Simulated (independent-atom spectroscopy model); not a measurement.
Calculated thin-foil intensities (RBEB ionisation, xraylib yields and rates) for an ideal detector. Only a fixed set of main lines is modelled (Kα, Kβ; from Sc Lℓ, Lη, Lα, Lβ1-4,6,15, Lγ1-3; from Gd Mα and Mβ, which are rough), and Siegbahn partners within 80 eV are merged at their weighted mean. Lines under 0.5 % are left out. Conditions: 60 keV beam, spectrum up to 20 keV.

Q: Every element of the compound shows at least one peak. Which elements are present, and in what ratio?

| energy (keV) | relative intensity |
| --- | --- |
| 1.254 | 100.0 |
| 2.422 | 14.1 |
| 2.525 | 7.2 |
| 3.133 | 8.5 |
| 3.317 | 3.3 |
| 3.389 | 0.82 |
| 3.528 | 0.86 |
| 10.731 | 0.60 |
| 10.839 | 5.2 |
| 12.976 | 1.1 |
| 13.024 | 1.9 |

In this model the signal per atom, relative to the largest, is 0.506 for the peak at 1.254, 1.00 for the peak at 2.422, 0.605 for the peak at 3.133.

A: Mg₁₄CdBi. Assignments: 1.254 Mg Kα1,2, 2.422 Bi Mα1,2, 2.525 Bi Mβ, 3.133 Cd Lα1,2, 3.317 Cd Lβ1, 3.389 Cd Lβ3,4, 3.528 Cd Lβ2,15, 10.731 Bi Lα2, 10.839 Bi Lα1, 12.976 Bi Lβ2,15, 13.024 Bi Lβ1. Intensity over signal per atom gives Mg 100.0/0.506 ≈ 200, Bi 14.1/1.00 ≈ 14, Cd 8.5/0.605 ≈ 14, in the ratio 14 : 1 : 1.
